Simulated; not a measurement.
Input:

Input:
```yaml
crystal:
  lattice:
    - [2.9357137863, 0.0, 0.0]
    - [-1.4678568932, 2.5424027172, 0.0]
    - [0.0, 0.0, 41.0]
  periodic: [true, true, false]
  atoms:
    - { symbol: H, position: [0.3333333333, 0.6666666667, 0.4098988083] }
    - { symbol: O, position: [0.3333333333, 0.6666666667, 0.4335249297] }
    - { symbol: Mo, position: [0.6666666667, 0.3333333333, 0.4687585378] }
    - { symbol: C, position: [0.0, 0.0, 0.5] }
    - { symbol: Mo, position: [0.3333333333, 0.6666666667, 0.5312414622] }
    - { symbol: O, position: [0.6666666667, 0.3333333333, 0.5664750703] }
    - { symbol: H, position: [0.6666666667, 0.3333333333, 0.5901011917] }
kpoints:
  mp_grid: { grid: [24, 24, 1] }
hamiltonian:
  xc: r2scan
  dispersion: d4
  pseudopotentials: { kind: paw }
scf:
  occupations: { method: gaussian, width: 0.05 }
relax:
  f_tol: 0.002
  max_steps: 80
  cell: { stress_2d_tol: 0.01 }
output:
  eigenvalues: true
```

Output (shortened):

```
Pseudopotential: H, paw, valence charge 1
Pseudopotential: O, paw, valence charge 6
Pseudopotential: Mo, paw, valence charge 14
Pseudopotential: C, paw, valence charge 4
Functional definition: r2SCAN
Crystal: 7 atoms, lattice volume = 306.014 Å³
Basis set: ecut = 500 eV, 7865 PW (Γ), exchange–correlation on 96×96×1200 points (64 copies of the dense FFT grid, shifted against one another)
Bands: 30, of which v1, the nominal top of the filled ones, is band 23 counted from 1 (22 counted from 0)
Symmetry: 12 space group operations
Space group: P-3m1 (ITA 164), of the structure as read, at distance tolerance 6.7e-5 Å
k-points: 61 of 576
SCF 1 converged in 9 iterations: F = -11355.115415 eV  dr2 = 4.46e-8
relax step   1: F+E_penalty+E_count = -11355.11541548 eV  Δ(F+E_penalty+E_count) = +0.000e0 eV  max|allowed force component| = 6.378e-2 eV/Å  Δτ_max = 0.0000 Å  P = -0.141 N/m  Ω = 306.014 Å³  fix = [c, alpha, beta]  reactions: c  0.000 N/m  (9 SCF iters, dr2 …
Crystal: 7 atoms, lattice volume = 305.215 Å³
Basis set: ecut = 500 eV, 7841 PW (Γ), exchange–correlation on 96×96×1200 points (64 copies of the dense FFT grid, shifted against one another)
SCF 2 converged in 6 iterations: F = -11355.116104 eV  dr2 = 4.46e-8
relax step   2: F+E_penalty+E_count = -11355.11610372 eV  Δ(F+E_penalty+E_count) = -6.882e-4 eV  max|allowed force component| = 5.132e-2 eV/Å  Δτ_max = 0.0068 Å  P = -0.105 N/m  Ω = 305.215 Å³  energy of the carried Pulay correction = +1.249e-4 eV  fix = [c, …
Crystal: 7 atoms, lattice volume = 303.728 Å³
Basis set: ecut = 500 eV, 7793 PW (Γ), exchange–correlation on 96×96×1200 points (64 copies of the dense FFT grid, shifted against one another)
SCF 3 converged in 7 iterations: F = -11355.116043 eV  dr2 = 4.56e-8
relax step   3: F+E_penalty+E_count = -11355.11604272 eV  Δ(F+E_penalty+E_count) = +6.100e-5 eV  max|allowed force component| = 6.340e-2 eV/Å  Δτ_max = 0.0091 Å  P = +0.383 N/m  Ω = 303.728 Å³  energy of the carried Pulay correction = +3.581e-4 eV  fix = [c, …
Crystal: 7 atoms, lattice volume = 304.685 Å³
SCF 4 converged in 12 iterations: F = -11355.116458 eV  dr2 = 8.19e-13
relax step   4: F+E_penalty+E_count = -11355.11645826 eV  Δ(F+E_penalty+E_count) = -3.545e-4 eV  max|allowed force component| = 4.820e-3 eV/Å  Δτ_max = 0.0047 Å  P = -0.064 N/m  Ω = 304.685 Å³  energy of the carried Pulay correction = +2.079e-4 eV  fix = [c, …
Crystal: 7 atoms, lattice volume = 304.470 Å³
SCF 5 converged in 7 iterations: F = -11355.116469 eV  dr2 = 4.45e-10
relax step   5: F+E_penalty+E_count = -11355.11646884 eV  Δ(F+E_penalty+E_count) = -1.059e-5 eV  max|allowed force component| = 3.005e-2 eV/Å  Δτ_max = 0.0005 Å  P = +0.092 N/m  Ω = 304.470 Å³  energy of the carried Pulay correction = +2.416e-4 eV  fix = [c, …
Crystal: 7 atoms, lattice volume = 304.578 Å³
Basis set: ecut = 500 eV, 7817 PW (Γ), exchange–correlation on 96×96×1200 points (64 copies of the dense FFT grid, shifted against one another)
SCF 6 converged in 11 iterations: F = -11355.116482 eV  dr2 = 2.04e-13
relax step   6: F+E_penalty+E_count = -11355.11648216 eV  Δ(F+E_penalty+E_count) = -2.390e-5 eV  max|allowed force component| = 1.784e-3 eV/Å  Δτ_max = 0.0004 Å  P = -0.023 N/m  Ω = 304.578 Å³  energy of the carried Pulay correction = +2.248e-4 eV  fix = [c, …
Crystal: 7 atoms, lattice volume = 304.521 Å³
SCF 7 converged in 6 iterations: F = -11355.116492 eV  dr2 = 1.08e-10
relax step   7: F+E_penalty+E_count = -11355.11649204 eV  Δ(F+E_penalty+E_count) = -9.881e-6 eV  max|allowed force component| = 1.791e-5 eV/Å  Δτ_max = 0.0002 Å  P = -0.001 N/m  Ω = 304.521 Å³  energy of the carried Pulay correction = +2.336e-4 eV  fix = [c, …
Crystal: 7 atoms, lattice volume = 304.521 Å³
SCF 8 converged in 7 iterations: F = -11355.116259 eV  dr2 = 2.98e-13
relax step   8: F+E_penalty+E_count = -11355.11625923 eV  Δ(F+E_penalty+E_count) = +2.328e-4 eV  max|allowed force component| = 2.477e-4 eV/Å  Δτ_max = 0.0000 Å  P = -0.001 N/m  Ω = 304.521 Å³  fix = [c, alpha, beta]  reactions: c  0.000 N/m  stress off …
SCF converged after 7 iterations
Stability not checked: this state was not tested for a lower state beside it, because too few of the mixer's solves of this state at the end of the SCF gave a …
Free energy (F): -11355.116259 eV
Harris-Foulkes:  -11355.116259 eV  (|F-HF|=1.27e-10)
Internal energy: -11355.110937 eV  (E = F + TS)
E sigma→0 (E₀):  -11355.113598 eV
Entropy (-TS):   -0.005322 eV (-0.760 meV/atom)
Fermi energy:    -1.980688 eV
--- Per-component energies (eV) ---
  E_band       = -1055.404372
  E_kinetic    = 1354.863346
  E_local      = -209369.359041  (includes V_loc(G=0)·N_el)
  E_nonlocal   = 411.556142
  E_hartree    = 103840.321379
  E_xc         = -568.489451
  E_vxc        = -813.770242  (∫ρ·V_xc dr)
  E_paw        = -6857.137923  (= ΣΔE_a)
  E_vpaw       = -371.825331  (= ΣTr[D̂ρ^β])
  E_aug_tail   = 0.001209  (compensation charges beyond the density's cutoff)
  E_vtau       = 52.486748  (kinetic-family band-sum trace: ∫τ·v_τ [+ j·A + Jᵃ·Aᵃ] dr)
  E_ewald      = 99834.182551
  E_disp       = -0.518087  (pairwise vdW)
  E_core_change = -0.531063  (= ΣΔE_core)
  E_smearing   = -0.005322  (= −TS)
  E_closure    = 0.000000  (closes the sum)
  Σ components = -11355.116259   (vs F -11355.116259, Δ=0.00e0)
--- Forces (eV/Å), atoms counted from 1 ---
  atom   1  H      0.00000000     0.00000000    -0.00024770
  atom   2  O      0.00000000     0.00000000     0.00020230
  atom   3  Mo     0.00000000     0.00000000     0.00000572
  atom   4  C      0.00000000     0.00000000     0.00000000
  atom   5  Mo     0.00000000     0.00000000    -0.00000572
  atom   6  O      0.00000000     0.00000000    -0.00020230
  atom   7  H      0.00000000     0.00000000     0.00024770
  max |Σ_I F_I| component: 1.88e-17 eV/Å
--- 2D stress c σ (N/m, compression-positive) ---
       -0.001074       0.000000       0.000000
        0.000000      -0.001074       0.000000
        0.000000       0.000000       0.000000
  P = ½ c Tr σ = -0.0011 N/m
--- Band table (eV; the first three rows and the last of 61) ---
  k-point 0: bands = ["-66.1669", "-66.1188", "-39.8599", "-39.4572", "-39.0954", "-39.0954", "-39.0673", "-39.0673", "-25.4568", "-25.4303", "-16.0695", "-13.0482", "-12.2734", "-8.7807", "-8.0793", "-8.0793", "-7.4804", "-7.4804", "-5.5074", "-5.5074", …
  k-point 1: bands = ["-66.1648", "-66.1171", "-39.8558", "-39.4561", "-39.1107", "-39.0997", "-39.0821", "-39.0697", "-25.4482", "-25.4228", "-16.0440", "-13.0259", "-12.2910", "-8.7937", "-8.0830", "-8.0654", "-7.5042", "-7.4818", "-5.7227", "-5.5497", …
  k-point 2: bands = ["-66.1586", "-66.1119", "-39.8436", "-39.4534", "-39.1553", "-39.1251", "-39.1120", "-39.0772", "-25.4233", "-25.4006", "-15.9699", "-12.9635", "-12.3392", "-8.8341", "-8.0956", "-8.0275", "-7.5668", "-7.4881", "-6.0886", "-5.6591", …
  k-point 60: bands = ["-66.0136", "-66.0136", "-39.7505", "-39.7158", "-39.7158", "-39.6264", "-39.4177", "-39.4177", "-24.9237", "-24.9237", "-14.6665", "-12.3498", "-12.3498", "-9.4243", "-9.3386", "-9.2192", "-9.2192", "-8.0092", "-8.0092", "-7.7574", …
  ° read free of the cell's end (the report's vacuum.weakly_bound_levels)
--- Relaxed structure (7 steps of the walk, 5 accepted, 1 SCFs on fresh bases) ---
  F+E_penalty+E_count = -11355.11625923 eV   max|allowed force component| = 2.477e-4 eV/Å   (the final SCF, on the basis selected at the relaxed cell)
  cell:  # Å, volume = 304.5213 Å³
    - [2.928542927169701, 2.8797001853873615e-11, -3.6669741542541457e-82]
    - [-1.4642714636097895, 2.536192570987804, 7.775495416702049e-83]
    - [-5.121273777601662e-81, -1.702855281829473e-81, 41.0]
  atoms:
    - { symbol: H, position: [0.3333333333333333, 0.6666666666666666, 0.40967110662536227] }
    - { symbol: O, position: [0.3333333333333333, 0.6666666666666666, 0.43330518903044296] }
    - { symbol: Mo, position: [0.6666666666666666, 0.3333333333333333, 0.46849778885591115] }
    - { symbol: C, position: [0.0, 0.0, 0.5] }
    - { symbol: Mo, position: [0.3333333333333333, 0.6666666666666666, 0.5315022111440889] }
    - { symbol: O, position: [0.6666666666666666, 0.3333333333333333, 0.5666948109695571] }
    - { symbol: H, position: [0.6666666666666666, 0.3333333333333333, 0.5903288933746378] }
```

Cost: roughly 9 core-minutes on shared cores.

The layer was typed in or built on a layer type; whether it exists free-standing was not checked. Symmetry was held in the r²SCAN+D4 relaxation; whether a distortion lowers the energy is not shown. No spin polarisation was allowed. No Hubbard U is applied. Spin–orbit coupling is left out wherever it is not named.

Potentials: the later of the program's two PAW sets.

The program is a plane-wave DFT code.
